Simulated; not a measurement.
A geometry of BaS2 away from equilibrium: the start of the relaxation of a relaxed BaS2 cell, doubled along one cell vector, shaken by Gaussian noise of σ = 0.08 Å a coordinate. Computed with PBE (plane waves to 420 eV, PAW, scalar-relativistic). Γ-centred k-mesh 6×5×3 on the run's cell (coarser than for final values), Fermi–Dirac smearing 0.05 eV.

```xyz
6
Lattice="4.2675 0.0000 0.0000 0.0000 2.6436 4.0797 0.0000 -5.2872 8.1594" Properties=species:S:1:pos:R:3:forces:R:3 pbc="T T T" free_energy=-15515.531 pressure_GPa=-0.3
Ba    -0.1384     0.0801     6.5876    0.5767    0.1278   -0.5989
Ba     0.0668    -2.6219    10.5462   -0.1166    0.0421    0.0760
S      2.1477     1.5269     4.4567    0.0511    0.8121    0.1303
S      2.2642    -1.1064     8.5169   -0.5054    0.3899    0.4084
S      2.0750    -1.5765     4.5625   -0.0817   -0.5095    0.1437
S      2.1124    -4.1912     8.6558    0.0758   -0.8625   -0.1595
```

Positions in Å, forces in eV/Å, free energy of the cell in eV (comparable only within this code, potentials and settings). Largest force: 0.88 eV/Å, on S6 (atoms numbered as listed); the geometry lies 0.03 eV/atom above the end of its relaxation.

The relaxed cell holds bonded S–S pairs (2.13 Å). No spin polarisation in the result.

The end of the path is a generated cell of BaS2: the first start was made by a random draw of sites in a space group, and the end was not matched to a known phase here, so it may be hypothetical.
